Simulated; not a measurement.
Relaxed-ion elastic tensor of PbS (rock salt, Fm-3m) in GPa (Voigt order), r²SCAN (plane waves, PAW); density 7.45 g/cm³, 26.66 Å³ per atom.

```
 138  17.7  17.7   0.0   0.0   0.0
17.7   138  17.7   0.0   0.0   0.0
17.7  17.7   138   0.0   0.0   0.0
 0.0   0.0   0.0  20.6   0.0   0.0
 0.0   0.0   0.0   0.0  20.6   0.0
 0.0   0.0   0.0   0.0   0.0  20.6
```

Is the crystal mechanically stable?

Yes: the smallest eigenvalue of C is 20.6 GPa.

Work out the Voigt, Reuss and Hill averages.

K_V = 57.9, K_R = 57.9, K_H = 57.9; G_V = 36.5, G_R = 28.0, G_H = 32.2 GPa.

Give Young's modulus, Poisson's ratio, Pugh's ratio and the universal anisotropy index.

E = 9KG/(3K + G) = 81.6 GPa; ν = 0.27; K/G = 1.79 (near the Pugh limit of 1.75, no verdict); A_U = 5G_V/G_R + K_V/K_R − 6 = 1.52.

Estimate the sound speeds and the Debye temperature.

v_l = √((K + 4G/3)/ρ) = 3680 m/s, v_t = √(G/ρ) = 2080 m/s, mean 2310 m/s; Θ = (h/k)(3n/4πV)^(1/3) v_m = 231 K.

Give the Zener ratio and Young's modulus along [100], [110] and [111].

A = 2C44/(C11 − C12) = 0.34; 1/E = S11 − 2(S11 − S12 − S44/2)Γ with Γ = 0, 1/4, 1/3 gives 134, 64.8, 55.3 GPa.

Solve the Christoffel equation for the three sound speeds along [100], [110], [111].

Eigenvalues of C_ijkl n_j n_l equal ρv². In km/s, slowest first: [100] 1.66, 1.66, 4.31; [110] 1.66, 2.85, 3.64; [111] 2.51, 2.51, 3.39.

The cell was relaxed with r²SCAN under the symmetry of its start. Spin–orbit coupling is left out wherever it is not named.

Potentials: the earlier of the program's two PAW sets. The files were generated under PBE; for other functionals the program regenerates the frozen cores, and for LDA and PBEsol the local potential too.
